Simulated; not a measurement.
Given:

Relaxed YPd$_{2}$Si$_{2}$ (space group I4/mmm):

```
YPd2Si2
1.0
   -2.07704     2.07704     4.98975
    2.07704    -2.07704     4.98975
    2.07704     2.07704    -4.98975
Y Si Pd
1 2 2
Direct
  0.00000   0.00000   0.00000
  0.61681   0.61681   0.00000
  0.38319   0.38319   0.00000
  0.75000   0.25000   0.50000
  0.25000   0.75000   0.50000
```

Scan: atom 3 (Si, nearest neighbour Si at 2.331 Å; its periodic images, 4.15 Å or more away, move with it) is displaced along Cartesian z, direction (0.000, 0.000, 1.000) in Cartesian axes, by s. The other atoms stay.

All values below come from PBE (plane waves to 420 eV, PAW, scalar-relativistic). k mesh 13×13×13 (Γ-centred), Fermi-Dirac smearing 0.05 eV. E stands for the smeared free energy. Left out: 1 of 11 points, with atoms too close for the PAW data. With partly filled bands, energies and forces of such displacements shift with the k mesh and the smearing. YPd2Si2 is run without spin polarisation. YPd2Si2 was relaxed with its symmetry unable to fall. The zero of ΔE is the undisplaced structure.

The scan covers s from -0.700 to 0.560 Å in 10 points.

Q: Is this a single well or a double well?

A: A single well with its minimum at or next to zero displacement.

Q: Is the energy the same for displacements of ±0.560 Å, and if not, which side lies higher?

A: Not even: the positive side lies higher at ±0.560 Å. With its periodic images moving along, the atom's site symmetry in this cell is 4mm.

Q: What force acts on the atom along the line at s = -0.700 Å?

A: 5.41 eV/Å.

Q: What is the energy change at s = 0.560 Å?

A: 3511 meV/cell.

Q: What is the force constant k = d²E/ds² of this move at s = 0?

A: 12.7 eV/Å².

(A displaced cell: forces are minus the slopes of the energy, force constants its curvatures, and phonons follow from these.)
